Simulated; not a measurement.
Formation energies at 0 K from plane-wave PAW PBE, against the elements in the same set-up, with no fitted corrections:

| phase | ΔH_f (eV/atom) |
|---|---|
| Li2Pt, P6/mmm (Pt on 1a, Li on 2d) | -0.541 |
| LiPt2, cubic Laves (MgCu2 type) | -0.433 |
| LiPt3, Cu3Au type | -0.425 |

Q: Is LiPt, P-6m2 (Li on 1b, Pt on 1e) stable against these phases and the elements? Estimate its formation energy too.

A: Its ΔH_f is -0.617 eV/atom. The lowest competing mixture is 0.60 Li2Pt + 0.40 LiPt3 (fractions of atoms) at -0.494 eV/atom, so it lies 123 meV/atom below it and is stable within this set. The full set behind this holds at least three quarters of the ordered compounds of these elements in the selection from the Crystallography Open Database that was checked; others could change the result.

Standing as an ambient phase not checked: LiPt, P-6m2 (Li on 1b, Pt on 1e); Li2Pt, P6/mmm (Pt on 1a, Li on 2d); LiPt2, cubic Laves (MgCu2 type); LiPt3, Cu3Au type. All cells were relaxed under the symmetry of their starts (and spin orders); stability against distortions was not tested throughout. Rows with no word on spin ran without spin polarisation. Spin–orbit coupling is left out wherever it is not named.

Potentials: the later of the program's two PAW sets.

Formation energies count from the lowest solids of the elements computed at the same level, not from gases.
